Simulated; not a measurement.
MoGe₂N₄:
```yaml
crystal:
  lattice:
    - [2.99256, 0.00000, 0.00000]
    - [-1.49628, 2.59164, 0.00000]
    - [0.00000, 0.00000, 41.00000]
  atoms:
    - { symbol: N, position: [0.33333, 0.66667, 0.41083] }
    - { symbol: Ge, position: [0.66667, 0.33333, 0.42533] }
    - { symbol: N, position: [0.66667, 0.33333, 0.47049] }
    - { symbol: Mo, position: [0.00000, 0.00000, 0.50000] }
    - { symbol: N, position: [0.66667, 0.33333, 0.52951] }
    - { symbol: Ge, position: [0.66667, 0.33333, 0.57467] }
    - { symbol: N, position: [0.33333, 0.66667, 0.58917] }
```
The layer is periodic in x and y and isolated along z.

Relaxed with r²SCAN+D4. Special points in fractions of this cell's reciprocal vectors: Γ (0.000, 0.000, 0.000); M (0.500, 0.000, 0.000); K (0.333, 0.333, 0.000).

Problem. List the band energies nearest the valence-band maximum at these points for r²SCAN+D4 with spin–orbit coupling (plane waves, PAW).

Solution. In eV from the valence-band maximum; about four levels below and three above (degenerate sets whole), none deeper than 8.9 eV; points with the same levels are listed once.

```tsv
k	below	above
Γ	-2.09 -2.09 -0.01 -0.01	2.56 2.56 2.67 2.67
M	-2.18 -2.18 -1.09 -1.09	2.57 2.57 2.71 2.71
K	-2.61 -2.60 -0.77 -0.62	1.10 1.10 3.43
```

Space group P-6m2 (MA2Z4 (prismatic core, outer Z over the empty site)-type). The layer was typed in or built on a layer type; whether it exists free-standing was not checked. Symmetry was held in the r²SCAN+D4 relaxation; its stability against distortions is not shown here. The run is not spin-polarised.

Potentials: the later of the program's two PAW sets.
